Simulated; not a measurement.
Here is the system:

AlBN$_{2}$:
```
AlBN2
1.0
    2.84984     0.00000     0.00000
   -1.42492     2.46803     0.00000
    0.00000     0.00000     4.66471
B N Al
1 2 1
Direct
  0.33333   0.66667   0.01908
  0.33333   0.66667   0.34420
  0.66667   0.33333   0.90602
  0.66667   0.33333   0.50070
```

This is the PBEsol-relaxed structure.

Q: All from PBEsol in a plane-wave PAW code, unless another level is named. Give the static dielectric constant ε0 (ions relaxed, cell fixed).

A: 11.3 (xx = yy), 8.52 (zz).

Q: Next, the largest static χ(2) component?

A: 8.3 pm/V.

Q: Give the Born charges (a third of the trace).

A: B +2.17, N -2.46 to -2.33, Al +2.62 e.

Q: And the electronic dielectric constant ε∞ (DFPT)?

A: 4.94 (xx = yy), 4.95 (zz).

Space group P3m1. The start of the workflow was typed in or built on a structure type; neither database checked (COD, Materials Project) lists it. Its standing as an ambient phase is unchecked. The cell was relaxed with PBEsol under the symmetry of its start; whether a distortion lowers the energy is not shown.

Potentials: the earlier of the program's two PAW sets. The files were generated under PBE; for other functionals the program regenerates the frozen cores, and for LDA and PBEsol the local potential too.
